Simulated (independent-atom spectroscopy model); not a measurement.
Ion backscattering of Be₅Pd

Material: Be₅Pd, density 4.714 g/cm³ (from a DFT-relaxed cell). Simulated ion backscattering from a thin film (Rutherford cross sections with L'Ecuyer screening, mean atomic weights, no energy loss or resonances); ideal resolution, and atoms about as light as the ion give no peak.

Conditions: 2 MeV ⁷Li ions, scattering angle 170°.

| energy (keV) | assignment | relative intensity | kinematic factor | cross section (b/sr) |
| --- | --- | --- | --- | --- |
| 32 | Be | 0.61 | 0.0159 | 0.00748 |
| 1539 | Pd | 100.0 | 0.7694 | 6.13 |
